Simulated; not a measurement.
## FeCu2Te3: competing structures

Method: DFT PBE, scalar-relativistic, plane waves, PAW. All cells share a 420 eV cutoff and Γ-centred k meshes spaced at most about 0.3 Å⁻¹ (about 0.25 or finer for metals, 2π included). Spin is collinear.

The zero of energy is the elements' standard structures at the same level; no fitted shifts are applied.

These are static total energies at zero pressure. Only the structures computed here compete, so a lower one can exist. No dispersion correction is applied, so the spacing and binding between layers, chains or molecules are poorly described (P4mm), and this can change margins and order among such cells. These runs have no spin–orbit coupling, which can matter for Te. The reference form of Te is held partly by dispersion forces, which this level lacks. The magnetic state reached may not be the lowest.

Invented guesses were relaxed alike, and ends that match in structure, energy and magnetic state were merged. ΔE counts from the first row. Coordination counts Te atoms around Cu and Fe (those within 1.25 times the shortest such distance or 1.15 times the sum of covalent radii; a plus sign parts nearer from farther groups; a slash parts the counts of unlike sites).

```
#           reached from  type and space group  atoms  Å³/atom    coordination  ΔE (meV/atom)  gap on mesh (eV)                                             moments
1            random cell       P-6m2 (No. 187)      6     25.2      Fe 3, Cu 3              0              0.00                                    parallel, 2.8 μB
2    AlSi3W2 type (P4mm)         P4mm (No. 99)      6     26.1    Fe 5, Cu 4/5             13              0.00                                    parallel, 2.8 μB
3  Li3CeBi2 type (P-3m1)       P-3m1 (No. 164)      6     21.9      Fe 6, Cu 4             45              0.00  parallel, 2.9 μB, with smaller opposite ones on Te
4            random cell      P6/mmm (No. 191)      6     20.8  Fe 2+6, Cu 2+3            126              0.00                                    parallel, 2.8 μB
```

The lowest: Space group P-6m2 (No. 187), hexagonal, a = 4.361 Å, c = 9.191 Å. Around Cu lie 1 Fe at 2.57 Å and 3 Te at 2.59 Å; Fe is surrounded by 3 Te at 2.52 Å and 2 Cu at 2.57 Å; Te on a site of symmetry 3m has 3 Cu at 2.59 Å and 1 Te at 2.86 Å; Te on a site of symmetry -6m2 has 3 Fe at 2.52 Å. Its energy over the elements is +0.17 eV/atom. The separate elements lie lower, so it is unstable against them. An observed structure of this formula, if there is one, may be missing.

```
Cu Fe Te
1.0
     4.36146    0.00000    0.00000
    -2.18073    3.77714    0.00000
     0.00000    0.00000    9.19063
Cu Fe Te
2 1 3
Cartesian
  2.1807 1.2590 6.6164
  2.1807 1.2590 2.5742
  2.1807 1.2590 0.0000
  0.0000 0.0000 6.0244
  0.0000 0.0000 3.1662
  0.0000 2.5181 0.0000
```

The second: Space group P4mm (No. 99), tetragonal, a = 3.594 Å, c = 12.148 Å. Cu on its first site has 1 Te at 2.60 Å, 4 Te at 2.76 Å and 4 Fe at 2.94 Å; around Cu on its second site lie 4 Te at 2.61 Å; Fe is surrounded by 1 Te at 2.57 Å, 4 Te at 2.78 Å and 4 Cu at 2.94 Å; around Te on its first site lie 4 Cu at 2.61 Å; 2 more sites not described. Counting Te atoms around Cu and Fe, the first has Fe 3, Cu 3 and the second has Fe 5, Cu 4/5. The first holds Te–Te pairs (shortest 2.86 Å); in the second the shortest Te–Te distance is 3.59 Å. Cells relaxed within their symmetry can be saddle points.

```xyz
6
Lattice="3.5938 0.0000 0.0000 0.0000 3.5938 0.0000 0.0000 0.0000 12.1476" Properties=species:S:1:pos:R:3 pbc="T T T"
Cu    0.0000    0.0000    0.2168
Cu    1.7969    1.7969    6.8895
Fe    1.7969    1.7969    1.6959
Te    0.0000    0.0000    7.4685
Te    0.0000    0.0000    2.8215
Te    1.7969    1.7969   11.2769
```

Some structure types and database cells were kept out of the candidates from the start, so a known form may be missing.
